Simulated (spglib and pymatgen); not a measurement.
Total pair distribution g(r) of the ideal crystal, all pairs weighted alike, broadened by a Gaussian of σ = 0.08 Å:

```
r (Å) | g(r)
      3.0 |  0.00
      3.1 | # 0.18
      3.2 | ########## 2.43
      3.3 | ############################## 7.04
      3.4 | ################## 4.28
      3.5 | ## 0.55
      3.6 |  0.07
      3.7 | #### 1.03
      3.8 | ################ 3.74
      3.9 | ############ 2.85
      4.0 | ## 0.46
      4.1 |  0.02
      4.2 |  0.00
      4.3 |  0.00
      4.4 |  0.00
      4.5 |  0.00
      4.6 |  0.00
      4.7 |  0.00
      4.8 |  0.00
      4.9 |  0.00
      5.0 |  0.00
      5.1 |  0.00
      5.2 | # 0.13
      5.3 | ######## 1.89
      5.4 | ######################### 5.85
      5.5 | ################ 3.81
      5.6 | ## 0.52
      5.7 |  0.01
      5.8 |  0.00
      5.9 |  0.00
      6.0 |  0.00
```

Problem. To which candidate does the pair distribution belong?
A. K2Se, Fm-3m (No. 225), a = b = c = 7.6719 Å, α = β = γ = 90.00°
B. BeSe, F-43m (No. 216), a = b = c = 5.1679 Å, α = β = γ = 90.00°
C. HgSe, F-43m (No. 216), a = b = c = 6.1927 Å, α = β = γ = 90.00°
D. PbSe, Fm-3m (No. 225), a = b = c = 6.1817 Å, α = β = γ = 90.00°

Solution. A, K2Se, Fm-3m (No. 225), a = b = c = 7.6719 Å, α = β = γ = 90.00°

Other candidates: PbSe, DFT-relaxed, Materials Project mp-2201; BeSe, DFT-relaxed, Materials Project mp-1541; HgSe, DFT-relaxed, Materials Project mp-820.

Coordinates from mp-8426 of the Materials Project (computed, not measured). Analysis: spglib and pymatgen, 0.01 Å.
